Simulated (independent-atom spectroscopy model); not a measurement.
Model calculation of the angle-resolved photoelectron peak ratio of a uniform film on a substrate, with effective attenuation lengths from TPP-2M inelastic mean free paths (nominal band gaps) corrected for elastic scattering by the single-scattering albedo, Dirac-Hartree-Slater cross sections, magic-angle geometry in the dipole approximation. Angles are from the surface normal. Film Ru (11 g/cm³) on SiO₂ (2.2 g/cm³), photon energy 9251.7 eV, peaks Ru 2p3/2 (film) and Si 1s (substrate).

Attenuation lengths: 5.88 nm for the film peak in the film, 6.70 nm for the substrate peak in the film and 15.2 nm in the substrate.

Question: The model is R = R∞·[1 − exp(−d/(L_f cos θ))]/exp(−d/(L_s cos θ)), with L_f and L_s the lengths of the film and substrate peaks in the film, and R∞ = 4.294 the ratio of the two bulk signals. How thick is the film?

```csv
emission angle (°),film/substrate ratio
0,1.86
10,1.89
20,2.00
30,2.20
40,2.55
45,2.81
50,3.16
55,3.65
```

Answer: d = 2.2 nm. At normal emission 1 − exp(−d/L_f) = 0.312 and exp(−d/L_s) = 0.720, which gives R ≈ 1.86.
